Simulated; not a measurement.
Hf2NTe2:
```yaml
crystal:
  lattice:
    - [3.49570, 0.00000, 0.00000]
    - [-1.74785, 3.02736, 0.00000]
    - [0.00000, 0.00000, 39.00000]
  atoms:
    - { symbol: Te, position: [0.33333, 0.66667, 0.41677] }
    - { symbol: Hf, position: [0.66667, 0.33333, 0.47035] }
    - { symbol: N, position: [0.00000, 0.00000, 0.50000] }
    - { symbol: Hf, position: [0.33333, 0.66667, 0.52965] }
    - { symbol: Te, position: [0.66667, 0.33333, 0.58323] }
```
The layer is periodic in x and y and isolated along z.

Relaxed with PBE.

### Question
Tabulate the total density of states from PBE in a plane-wave PAW code.

### Answer
States/eV per cell of 5 atoms, means over 0.25 eV bins, energy of the bin centre from the Fermi level.

```tsv
E (eV)	total
-7.90	0.00
-7.65	0.00
-7.40	0.00
-7.15	0.00
-6.90	0.00
-6.65	0.91
-6.40	1.73
-6.15	3.02
-5.90	2.32
-5.65	1.30
-5.40	1.93
-5.15	3.44
-4.90	4.94
-4.65	5.77
-4.40	1.43
-4.15	3.57
-3.90	2.81
-3.65	1.51
-3.40	1.76
-3.15	2.39
-2.90	5.85
-2.65	2.58
-2.40	7.52
-2.15	2.06
-1.90	1.97
-1.65	2.65
-1.40	1.70
-1.15	1.59
-0.90	1.68
-0.65	2.89
-0.40	4.26
-0.15	2.28
0.10	1.86
0.35	1.38
0.60	0.69
0.85	1.60
1.10	1.92
1.35	2.32
1.60	2.46
1.85	2.43
2.10	2.85
2.35	4.39
2.60	3.67
2.85	3.62
3.10	3.26
3.35	5.16
3.60	5.00
3.85	4.99
4.10	6.60
```

Space group P-3m1 (M2XT2 MXene (fcc sites)-type). The layer was typed in or built on a layer type; whether it exists free-standing was not checked. The PBE relaxation kept the symmetry of its start; its stability against distortions is not shown here. The workflow began spin-polarised and lost its moments. Scalar-relativistic: spin–orbit coupling is off unless named, which matters more the heavier the elements.

Potentials: the later of the program's two PAW sets.
